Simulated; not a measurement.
Relaxed Ge (diamond):

```yaml
crystal:
  lattice:
    - [0.00000, 5.62196, 5.62196]
    - [2.81098, 2.81098, 5.62196]
    - [2.81098, 2.81098, 0.00000]
  atoms:
    - { symbol: Ge, position: [0.00000, 0.00000, 0.00000] }
    - { symbol: Ge, position: [0.50000, 0.00000, 0.00000] }
    - { symbol: Ge, position: [0.00000, 0.25000, 0.25000] }
    - { symbol: Ge, position: [0.50000, 0.25000, 0.25000] }
```

The atoms are displaced by Q × the pattern below (from a DFPT mode at X = (0.5, 0.5, 0.0), largest move 1; Q in Å), at fixed cell. It is one choice among 2 degenerate patterns. (q is in reciprocal vectors of the primitive cell; the cell shown is doubled to hold the pattern.)

```json
[
 {"atom": "Ge1", "x": "0.000", "y": "1.000", "z": "0.000"},
 {"atom": "Ge2", "x": "0.000", "y": "-1.000", "z": "0.000"},
 {"atom": "Ge3", "x": "1.000", "y": "0.000", "z": "0.000"},
 {"atom": "Ge4", "x": "-1.000", "y": "0.000", "z": "0.000"}
]
```

Level of theory: LDA (plane waves to 420 eV, PAW, scalar-relativistic). k mesh 10×10×10 (Γ-centred), Fermi-Dirac smearing 0.05 eV. Energies are smeared free energies. With partly filled bands, energies and forces of such displacements shift with the k mesh and the smearing. Ge was relaxed with its symmetry unable to fall. The relaxation of Ge began in C2/m and ended in this group. ΔE is measured from the undisplaced structure.

```
Q (Å)   ΔE (meV/cell)  −dE/dQ from forces (eV/Å)
------  -------------  -------------------------
-0.100           28.6                      0.575
-0.083           19.9                      0.478
-0.067           12.7                      0.382
-0.050            7.1                      0.286
-0.033            3.2                      0.190
-0.017            0.8                      0.095
0.000             0.0                      0.000
0.017             0.8                     -0.095
0.033             3.2                     -0.190
0.050             7.1                     -0.286
0.067            12.7                     -0.382
0.083            19.9                     -0.478
0.100            28.6                     -0.575
```

What the scan shows:

```
Item                                                                                                                  Value
-----------------------------------------------------------  --------------------------------------------------------------
Energy at Q = 0.100 Å                                                                                         28.6 meV/cell
Space group of the distorted cell                                                     P4_32_12 (No. 96), lowered from Fd-3m
Symmetry of the curve                                                                         even: the same for both signs
Shape of the curve                                           a single well with its minimum at or next to zero displacement
Harmonic wavenumber from the curvature (finite differences)                                                         73 cm⁻¹
Wavenumber by perturbation theory (DFPT, on another k mesh)                                                         74 cm⁻¹
```

(For displaced atoms, the force is minus the slope of the energy, and its curvature is a force constant, which sets phonon frequencies.)
